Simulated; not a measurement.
Si2Ni in space group P6/mmm (No. 191; Ni on 1a, Si on 2d) at seven volumes, PBEsol (plane waves, PAW), shape and atoms relaxed at each. One row is withheld.

| V (Å³/atom) | P (GPa) |
|---|---|
| 11.559 | 17.12 |
| 11.940 | 10.44 |
| 12.321 | 4.80 |
| 12.702 | 0.01 |
| 13.084 | -4.08 |
| 13.465 | -7.54 |
| 13.846 | ? |

### Question
Fit the shown pressures and predict the withheld one.

### Answer
P = (3/2)B₀(x^(7/2) − x^(5/2))[1 + (3/4)(B′ − 4)(x − 1)] with x = (V₀/V)^(2/3). Least squares on the six rows gives V₀ = 12.702 Å³/atom, B₀ = 147 GPa, B′ = 4.44. At V = 13.846, x = 0.9441 and P = -10.47 GPa. The run itself gave -10.47 GPa.

A made-up cell: these elements were put on the sites of a structure type; neither database checked (COD, Materials Project) lists it. It is not the phase usual at ambient conditions (space group No. 225). The cell was relaxed with PBEsol under the symmetry of its start. At this level the phase is dynamically unstable (imaginary phonons). The workflow began spin-polarised and lost its moments.

Potentials: the earlier of the program's two PAW sets. The files were generated under PBE; for other functionals the program regenerates the frozen cores, and for LDA and PBEsol the local potential too.
